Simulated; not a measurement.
Input file for the unnamed code:

Unnamed-code input:
```yaml
crystal:
  lattice:
    - [0.0, 3.0530973194, 3.0530973194]
    - [3.0530973194, 0.0, 3.0530973194]
    - [3.0530973194, 3.0530973194, 0.0]
  atoms:
    - { symbol: Ta, position: [0.5, 0.5, 0.5] }
    - { symbol: Ta, position: [0.75, 0.75, 0.75] }
kpoints:
  mp_grid: { grid: [12, 12, 12] }
basis: { xc_grid: 2 }
hamiltonian:
  xc: pbe
  pseudopotentials: { kind: paw }
scf:
  occupations: { method: gaussian, width: 0.1 }
relax:
  f_tol: 0.01
  max_steps: 60
  cell: { stress_tol: 0.008 }
output: { eigenvalues: true }
```

Output (shortened):

```
Relaxation: its limit of steps is 60 (relax.max_steps)
Pseudopotentials: kind: paw
Pseudopotential: Ta, paw, valence charge 13
Functional definition: PBE
Crystal: 2 atoms, lattice volume = 56.918 Å³
Basis set: ecut = 420 eV, 1139 PW (Γ), exchange–correlation on 60×60×60 points (8 copies of the dense FFT grid, shifted against one another)
Bands: 17, of which v1, the nominal top of the filled ones, is band 13 counted from 1 (12 counted from 0)
Symmetry: 48 space group operations
Space group: Fd-3m (ITA 227), of the structure as read, at distance tolerance 3.8e-5 Å
k-points: 72 of 1728
Initial wavefunctions: pseudopotential atomic-orbital guess
Eigensolver: davidson
Functional: x = pbe(κ = 0.804, μ = 0.2195149727645171), c = pbe(β = 0.06672455060314922)
SCF iter   1: F=—  HF=-19858.721352 eV  |F-HF|=—  |Δ(HF+E_count)|=         —  Δρ=6.11e-3  dr2=1.96e-2  ethr=1.77e-3  ⟨swp⟩=4.9  Hψ=5995  notcnv=0
all-band conjugate gradients solve this SCF's bands
preconditioner: auto → Kerker (q_TF=auto, 2.394 Å⁻¹)
SCF iter   2: F=—  HF=-19858.720054 eV  |F-HF|=—  |Δ(HF+E_count)|=   1.30e-3  Δρ=3.42e-3  dr2=6.86e-3  ethr=7.53e-5  ⟨swp⟩=1.0  Hψ=1808  notcnv=0
SCF iter   3: F=—  HF=-19858.719991 eV  |F-HF|=—  |Δ(HF+E_count)|=   6.28e-5  Δρ=5.25e-4  dr2=2.31e-4  ethr=2.64e-5  ⟨swp⟩=2.0  Hψ=1547  notcnv=0
SCF iter   4: F=—  HF=-19858.720072 eV  |F-HF|=—  |Δ(HF+E_count)|=   8.07e-5  Δρ=1.70e-4  dr2=1.69e-5  ethr=8.89e-7  ⟨swp⟩=2.0  Hψ=1523  notcnv=0
SCF iter   5: F=—  HF=-19858.720089 eV  |F-HF|=—  |Δ(HF+E_count)|=   1.70e-5  Δρ=2.65e-5  dr2=2.96e-7  ethr=6.51e-8  ⟨swp⟩=2.1  Hψ=1564  notcnv=0
SCF iter   6: F=-19858.720089 eV  HF=-19858.720089 eV  |F-HF|=5.13e-9  |Δ(HF+E_count)|=   3.17e-7  Δρ=3.20e-6  dr2=3.76e-9  ethr=3.85e-10  ⟨swp⟩=5.3  Hψ=4933  notcnv=0
SCF 1 converged in 6 iterations: F = -19858.720089 eV  dr2 = 3.76e-9
relax step   1: F+E_penalty+E_count = -19858.72008900 eV  Δ(F+E_penalty+E_count) = +0.000e0 eV  max|allowed force component| = 9.252e-18 eV/Å  Δτ_max = 0.0000 Å  P = -0.117 GPa  Ω = 56.918 Å³  (6 SCF iters, dr2 threshold 1.00e-7 eV, accepted)
density extrapolation: transplant  |δρ|_rms = 2.734e-2 e/Å³  SAD shift = 2.127e-3 e/Å³
Crystal: 2 atoms, lattice volume = 56.751 Å³
Basis set: ecut = 420 eV, 1067 PW (Γ), exchange–correlation on 60×60×60 points (8 copies of the dense FFT grid, shifted against one another)
Initial density: handed on by an earlier stage of this run
Initial wavefunctions: those handed on with the density
iter 1 solved again at ethr=1.00e-7 eV; its pass at ethr=3.10e-3 eV (dr2=2.60e-5 eV) is discarded
SCF iter   1: F=—  HF=-19858.720142 eV  |F-HF|=—  |Δ(HF+E_count)|=         —  Δρ=1.42e-4  dr2=2.53e-5  ethr=1.00e-7  ⟨swp⟩=2.0  Hψ=7374  notcnv=0
preconditioner: auto → Kerker (q_TF=auto, 2.395 Å⁻¹)
SCF iter   2: F=—  HF=-19858.720138 eV  |F-HF|=—  |Δ(HF+E_count)|=   3.90e-6  Δρ=8.04e-5  dr2=8.80e-6  ethr=9.72e-8  ⟨swp⟩=1.0  Hψ=1224  notcnv=0
SCF iter   3: F=—  HF=-19858.720136 eV  |F-HF|=—  |Δ(HF+E_count)|=   2.59e-6  Δρ=1.96e-5  dr2=4.23e-7  ethr=3.38e-8  ⟨swp⟩=2.0  Hψ=1520  notcnv=0
SCF iter   4: F=-19858.720136 eV  HF=-19858.720136 eV  |F-HF|=4.78e-9  |Δ(HF+E_count)|=   2.15e-8  Δρ=7.03e-6  dr2=2.70e-8  ethr=1.31e-10  ⟨swp⟩=3.1  Hψ=4839  notcnv=0
SCF 2 converged in 4 iterations: F = -19858.720136 eV  dr2 = 2.70e-8
relax step   2: F+E_penalty+E_count = -19858.72013563 eV  Δ(F+E_penalty+E_count) = -4.663e-5 eV  max|allowed force component| = 3.932e-17 eV/Å  Δτ_max = 0.0000 Å  P = +0.092 GPa  Ω = 56.751 Å³  energy of the carried Pulay correction = +3.337e-5 eV  (4 SCF iters, dr2 threshold 3.40e-8 eV, accepted)
density extrapolation: transplant  |δρ|_rms = 2.736e-2 e/Å³  SAD shift = 9.376e-4 e/Å³
Crystal: 2 atoms, lattice volume = 56.824 Å³
iter 1 solved again at ethr=2.17e-8 eV; its pass at ethr=3.10e-3 eV (dr2=5.65e-6 eV) is discarded
SCF iter   1: F=—  HF=-19858.720143 eV  |F-HF|=—  |Δ(HF+E_count)|=         —  Δρ=6.79e-5  dr2=5.47e-6  ethr=2.17e-8  ⟨swp⟩=2.0  Hψ=7372  notcnv=0
preconditioner: auto → Kerker (q_TF=auto, 2.395 Å⁻¹)
SCF iter   2: F=—  HF=-19858.720143 eV  |F-HF|=—  |Δ(HF+E_count)|=   6.17e-7  Δρ=3.77e-5  dr2=1.84e-6  ethr=2.11e-8  ⟨swp⟩=1.0  Hψ=1224  notcnv=0
SCF iter   3: F=—  HF=-19858.720142 eV  |F-HF|=—  |Δ(HF+E_count)|=   5.62e-7  Δρ=8.42e-6  dr2=8.17e-8  ethr=7.06e-9  ⟨swp⟩=2.0  Hψ=1525  notcnv=0
SCF iter   4: F=-19858.720142 eV  HF=-19858.720142 eV  |F-HF|=1.62e-9  |Δ(HF+E_count)|=   2.38e-9  Δρ=3.21e-6  dr2=5.23e-9  ethr=8.13e-11  ⟨swp⟩=4.4  Hψ=3840  notcnv=0
SCF 3 converged in 4 iterations: F = -19858.720142 eV  dr2 = 5.23e-9
relax step   3: F+E_penalty+E_count = -19858.72014197 eV  Δ(F+E_penalty+E_count) = -6.339e-6 eV  max|allowed force component| = 7.401e-17 eV/Å  Δτ_max = 0.0000 Å  P =  0.000 GPa  Ω = 56.824 Å³  energy of the carried Pulay correction = +1.866e-5 eV  (4 SCF iters, dr2 threshold 2.11e-8 eV, accepted)
Crystal: 2 atoms, lattice volume = 56.824 Å³
Initial wavefunctions: pseudopotential atomic-orbital guess (no wavefunctions were taken with the density)
iter 1 solved again at ethr=1.73e-8 eV; its pass at ethr=3.10e-3 eV (dr2=4.50e-6 eV) is discarded
SCF iter   1: F=—  HF=-19858.720121 eV  |F-HF|=—  |Δ(HF+E_count)|=         —  Δρ=4.03e-6  dr2=5.25e-9  ethr=1.73e-8  ⟨swp⟩=3.4  Hψ=9457  notcnv=0
preconditioner: auto → Kerker (q_TF=auto, 2.395 Å⁻¹)
SCF iter   2: F=—  HF=-19858.720121 eV  |F-HF|=—  |Δ(HF+E_count)|=   5.65e-7  Δρ=2.42e-6  dr2=2.12e-9  ethr=2.02e-11  ⟨swp⟩=2.5  Hψ=2106  notcnv=0
SCF iter   3: F=—  HF=-19858.720121 eV  |F-HF|=—  |Δ(HF+E_count)|=   1.84e-9  Δρ=3.98e-7  dr2=1.55e-10  ethr=8.17e-12  ⟨swp⟩=2.8  Hψ=2073  notcnv=0
SCF iter   4: F=—  HF=-19858.720121 eV  |F-HF|=—  |Δ(HF+E_count)|=  2.91e-11  Δρ=1.80e-7  dr2=2.09e-11  ethr=5.95e-13 (applied; sched 1.00e-12)  ⟨swp⟩=2.1  Hψ=1644  notcnv=0
SCF iter   5: F=—  HF=-19858.720121 eV  |F-HF|=—  |Δ(HF+E_count)|=  2.18e-11  Δρ=2.88e-8  dr2=7.63e-13  ethr=8.03e-14 (applied; sched 1.00e-12)  ⟨swp⟩=2.1  Hψ=1621  notcnv=0
SCF iter   6: F=-19858.720121 eV  HF=-19858.720121 eV  |F-HF|=0.00e0  |Δ(HF+E_count)|=    0.00e0  Δρ=5.73e-9  dr2=8.29e-15  ethr=1.00e-12  ⟨swp⟩=4.3  Hψ=3838  notcnv=0
SCF 4 converged in 6 iterations: F = -19858.720121 eV  dr2 = 8.29e-15
relax step   4: F+E_penalty+E_count = -19858.72012144 eV  Δ(F+E_penalty+E_count) = +2.052e-5 eV  max|allowed force component| = 6.939e-17 eV/Å  Δτ_max = 0.0000 Å  P = -0.001 GPa  Ω = 56.824 Å³  stress off target by 7.61e-4 GPa  SCF on the basis re-selected at this cell (its energy is not comparable with the rows above)  (6 SCF iters)
basis re-selected at this cell: Δ(F+E_penalty+E_count) = +2.052e-5 eV, ΔP =  0.000 GPa vs the last step
the relaxation is at rest under the 48 symmetry operations that the run kept from its start: a minimum is not shown …
SCF converged after 6 iterations
Stability not checked (too_few_readings)
Free energy (F): -19858.720121 eV
Harris-Foulkes:  -19858.720121 eV  (|F-HF|=0.00e0)
Internal energy: -19858.702153 eV  (E = F + TS)
E sigma→0 (E₀):  -19858.711137 eV
Entropy (-TS):   -0.017968 eV (-8.984 meV/atom)
Fermi energy:    10.336042 eV
--- Per-component energies (eV) ---
  E_band       = -417.189403
  E_kinetic    = 726.024438
  E_local      = -1941.272059  (includes V_loc(G=0)·N_el)
  E_nonlocal   = 34.459109
  E_hartree    = 694.626406
  E_xc         = -431.528520
  E_vxc        = -401.008105  (∫ρ·V_xc dr)
  E_paw        = -16792.995520  (= ΣΔE_a)
  E_vpaw       = -224.645924  (= ΣTr[D̂ρ^β])
  E_aug_tail   = 0.000327  (compensation charges beyond the density's cutoff)
  E_ewald      = -2148.016334
  E_smearing   = -0.017968  (= −TS)
  E_closure    = 0.000000  (closes the sum)
  Σ components = -19858.720121   (vs F -19858.720121, Δ=0.00e0)
  [band-id]    e_kinetic+e_local+e_nonlocal+2·e_hartree+e_vxc+e_vpaw+e_augmentation_tail = -417.189402   (vs E_band -417.189403, Δ=8.41e-7)
--- Forces (eV/Å), atoms counted from 1 ---
  atom   1  Ta     0.00000000     0.00000000     0.00000000
  atom   2  Ta     0.00000000     0.00000000     0.00000000
  max |Σ_I F_I| component: 6.48e-17 eV/Å
--- Stress (GPa, compression-positive) ---
       -0.000761       0.000000       0.000000
        0.000000      -0.000761       0.000000
        0.000000       0.000000      -0.000761
  P = ⅓ Tr σ = -0.0008 GPa (-0.008 kbar)
  The stress holds the Pulay correction. Without it, at fixed plane waves, as pw.x and ABINIT print it: P = -0.0327 GPa
  The stress includes an estimate of the error left by incomplete SCF convergence (largest component  0.0000 GPa; it does not cover the PAW one-centre terms).
--- Band table (eV; the first three rows and the last of 72) ---
  k-point 0: bands = ["-56.8812", "-56.6210", "-23.7357", "-23.7357", "-23.7357", "-22.9366", "-22.9366", "-22.9366", "4.7850", "9.3996", "9.3996", "10.0656", "10.0656", "10.0656", "12.3656", "12.3656", "12.3656"]
  k-point 1: bands = ["-56.8779", "-56.6244", "-23.7421", "-23.7421", "-23.7346", "-22.9384", "-22.9297", "-22.9297", "4.8954", "9.3273", "9.3273", "10.0431", "10.1930", "10.1930", "12.1503", "12.3490", "12.3490"]
  k-point 2: bands = ["-56.8686", "-56.6341", "-23.7593", "-23.7593", "-23.7320", "-22.9432", "-22.9116", "-22.9116", "5.2168", "9.2287", "9.2287", "9.9893", "10.4116", "10.4116", "11.6056", "12.3494", "12.3494"]
  k-point 71: bands = ["-56.7522", "-56.7522", "-23.9134", "-23.9134", "-23.3423", "-23.3423", "-22.7525", "-22.7525", "8.4244", "8.4244", "9.1331", "9.1331", "11.0292", "11.0292", "11.2176", "11.2176", "14.9601"]
  band table: 17 of 17 bands, residual norms ≤ 1.0e-3 eV
--- Relaxed structure (3 steps of the walk, 3 accepted, 1 SCFs on fresh bases) ---
  F+E_penalty+E_count = -19858.72012144 eV   max|allowed force component| = 6.939e-17 eV/Å   (the final SCF, on the basis selected at the relaxed cell)
to start a new deck from the relaxed geometry:
  cell:  # Å, volume = 56.8244 Å³
    - [0.0, 3.0514174324795365, 3.0514174324795365]
    - [3.0514174324795365, 0.0, 3.0514174324795365]
    - [3.0514174324795365, 3.0514174324795365, 0.0]
  atoms:
    - { symbol: Ta, position: [0.49999999999999994, 0.49999999999999994, 0.49999999999999994] }
    - { symbol: Ta, position: [0.75, 0.75, 0.75] }
```

Cost: roughly 13 core-seconds on shared cores.

The start of the workflow was typed in or built on a structure type; neither database checked (COD, Materials Project) lists it. It is not the phase usual at ambient conditions (space group No. 229). The cell was relaxed with PBE under the symmetry of its start; its stability against distortions is not shown here. No spin polarisation was allowed. Spin–orbit coupling is left out wherever it is not named.

Potentials: the later of the program's two PAW sets.

The unnamed code is a plane-wave DFT program.
